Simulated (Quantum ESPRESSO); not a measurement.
PSiF3O3, convergence and cost over cutoff and k mesh

A calculation, not a measurement. The program is pw.x of Quantum ESPRESSO 7.5 (plane-wave density functional theory). The cell is made up: 8 atoms on a quartz lattice with one site empty, with randomly drawn elements, strain and displacements, not relaxed. PseudoDojo standard norm-conserving files (v0.5 for PBE, v0.4.1 for LDA and PBEsol) set the functional; there is no spin polarisation, spin-orbit coupling or dispersion term, and the masses in the input are unused placeholders.

Input of the run in row 4:

```
&control calculation='scf', pseudo_dir='./dojo.nc.sr.pbe.v0_5.standard.upf', outdir='./o', disk_io='low', tprnfor=.true., tstress=.true. /
&system ibrav=0, nat=8, ntyp=4, nbnd=30, ecutwfc=84.00895049, nosym=.true., tot_charge=0,
 occupations='smearing', smearing='fd', degauss=0.0018374661
/
&electrons conv_thr=7.350e-09, electron_maxstep=60, /
ATOMIC_SPECIES
F 1.0 F.upf
O 1.0 O.upf
P 1.0 P.upf
Si 1.0 Si.upf
CELL_PARAMETERS angstrom
5.0185 0.0008 -0.0255
-2.5085 4.315 0.0218
-0.0283 0.0116 5.6464
ATOMIC_POSITIONS angstrom
P -1.2178 1.9534 1.8864
Si 1.3057 2.3612 0.0437
F 1.3699 1.1824 4.4096
O 3.3502 0.6118 2.5683
O 2.8394 2.5402 0.6511
F 0.2689 1.7902 1.2239
O -1.081 3.1195 3.0702
F 0.7691 3.6666 4.9574
K_POINTS automatic
5 5 4 1 1 1
```

The same cell was run at these settings. Meshes are shifted by half a step, and differences are from the last row, which is itself not exact.

```
cutoff (eV)     k mesh  k points solved  threshold (eV)  free energy less the last row's (eV)  pressure (GPa)  largest stress difference (GPa)  largest force difference (eV/Å)  iterations  wall time (s)  k-point pools        processor
        800  2 x 2 x 2                4           1e-04                                 1.174          -19.34                            11.29                            0.057          10             14              4  AMD EPYC, older
       1143  2 x 2 x 2                4           1e-07                                 0.008           -8.16                             0.08                            0.043          13             23              4  AMD EPYC, older
        620  5 x 5 x 4               50           1e-07                                 9.804          -62.30                            54.63                            0.182          13             55              4  AMD EPYC, older
       1143  5 x 5 x 4               50           1e-07                                 0.002           -8.14                             0.02                            0.002          13            120              4  AMD EPYC, older
       1437  7 x 7 x 6              147           1e-07                                 0.000           -8.12                             0.00                            0.000          13            558              4  AMD EPYC, older
```

Each pool is one process. Wall times include start-up and a band step at six k points, which weighs most on the coarsest meshes. The runs were on shared virtual cores whose load varied, so times are rough.